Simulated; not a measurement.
Generalised stacking fault of TaC (rock salt) on the {100} plane. The cell below holds the perfect crystal with the plane normal along z; tilting its third vector by the shift puts one fault into each cell, between planes 2.24 Å apart, at fixed cell height.

```
TaC
1.0
    3.16491     0.00000     0.00000
    0.00000     3.16491     0.00000
    1.58245     1.58245     6.71379
C Ta
3 3
Direct
  0.00000   0.00000   0.83333
  0.33333   0.33333   0.16667
  0.66667   0.66667   0.50000
  0.50000   0.50000   0.83333
  0.83333   0.83333   0.16667
  0.16667   0.16667   0.50000
```

In-plane vectors a = (3.165, 0.000) Å, b = (0.000, 3.165) Å, area 10.02 Å². The shift is s times the vector a (length 3.165 Å), so s = 1 restores the start. The shift is rigid: no atom relaxes. γ = [E(shift) − E(0)] / area.

Calculation: PBE (plane waves to 420 eV, PAW, scalar-relativistic). k mesh 13×13×13 (Γ-centred), Fermi-Dirac smearing 0.05 eV. Energies are extrapolated to zero smearing. With partly filled bands, the k mesh leaves noise in γ, roughly 0.02 J/m² as judged from a few cases. Faults lie only 6.7 Å apart, and holding the cell height and the atoms raises γ above its relaxed value. Spin-orbit coupling is left out, though Ta is heavy. TaC is run without spin polarisation. TaC was relaxed with its symmetry unable to fall. The zero of γ is zero shift. The last digit holds for this mesh only.

| s | γ (J/m²) |
|---|---|
| 0.000 | 0.00 |
| 0.083 | 0.27 |
| 0.167 | 1.00 |
| 0.250 | 1.99 |
| 0.333 | 2.99 |
| 0.417 | withheld |
| 0.500 | 4.02 |
| 0.583 | withheld |
| 0.667 | 2.99 |
| 0.750 | 1.99 |
| 0.833 | 1.00 |
| 0.917 | 0.27 |

Q: Fit a Fourier form (three harmonics of 1 − cos and sin) to the given rows and predict γ at s = 0.583.

A: Least squares on the 10 given rows: γ = (2.003)·[1 − cos(2πs)], in J/m²; root-mean-square residual 0.010 J/m². At 0.583 the fit gives 3.74 J/m²; the calculation gives 3.73 J/m², so the interpolation is off by 0.01 (+0.3 %). 

(The slope of γ gives the shear force per area between the displaced halves; near zero shift its curvature is an elastic stiffness.)
